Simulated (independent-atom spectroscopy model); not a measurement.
Peak areas are calculated for a homogeneous solid (computed cross sections, dipole angular factors, TPP-2M paths, tabulated binding energies of the elements, no chemical shifts). The TPP-2M gap parameter is set to 0, which shortens the paths if the solid is an insulator. At this photon energy non-dipole terms are ignored and TPP-2M is extrapolated. Listed are full shells bound by more than 14 eV, with kinetic energy above 150 eV and area above 1 % of the strongest (a doublet is listed only if both partners pass the cuts on binding and kinetic energy, and then whole if its stronger partner passes 1 %); Auger lines and the 2s levels of N, O and F are left out, and shallow levels are bands in real solids. Conditions: photon energy 5414.7 eV, 90° between source and analyser; density 7.941 g/cm³.

Q: Every element of the compound shows at least one peak. Which elements are present, and in what ratio?

```tsv
binding energy (eV)	relative intensity
22.0	2.1
23.9	1.8
24.9	1.3
75.1	2.8
77.3	1.5
83.6	10.9
122.5	4.9
127.7	5.3
133.0	3.9
137.1	5.2
257.0	9.6
284.0	5.3
360.0	5.3
484.9	12.9
493.2	9.3
714.6	35.9
756.5	19.6
884.7	22.2
932.7	20.5
952.3	10.9
1096.7	28.3
1127.5	25.1
1158.6	18.4
1481.0	36.2
1614.0	19.0
1800.0	16.0
3929.0	100.0
4156.0	48.6
4465.0	29.4
```

In this model the signal per atom, relative to the largest, is 0.725 for the peak at 1481.0, 1.00 for the peak at 3929.0, 0.283 for the peak at 1096.7.

A: EuCu₂Sn₂. Assignments: 22.0 Eu 5p, 23.9 Sn 4d5/2, 24.9 Sn 4d3/2, 75.1 Cu 3p3/2, 77.3 Cu 3p1/2, 83.6 Sn 4p, 122.5 Cu 3s, 127.7 Eu 4d5/2, 133.0 Eu 4d3/2, 137.1 Sn 4s, 257.0 Eu 4p3/2, 284.0 Eu 4p1/2, 360.0 Eu 4s, 484.9 Sn 3d5/2, 493.2 Sn 3d3/2, 714.6 Sn 3p3/2, 756.5 Sn 3p1/2, 884.7 Sn 3s, 932.7 Cu 2p3/2, 952.3 Cu 2p1/2, 1096.7 Cu 2s, 1127.5 Eu 3d5/2, 1158.6 Eu 3d3/2, 1481.0 Eu 3p3/2, 1614.0 Eu 3p1/2, 1800.0 Eu 3s, 3929.0 Sn 2p3/2, 4156.0 Sn 2p1/2, 4465.0 Sn 2s. Intensity over signal per atom gives Eu 36.2/0.725 ≈ 50, Sn 100.0/1.00 ≈ 100, Cu 28.3/0.283 ≈ 100, in the ratio 1 : 2 : 2.
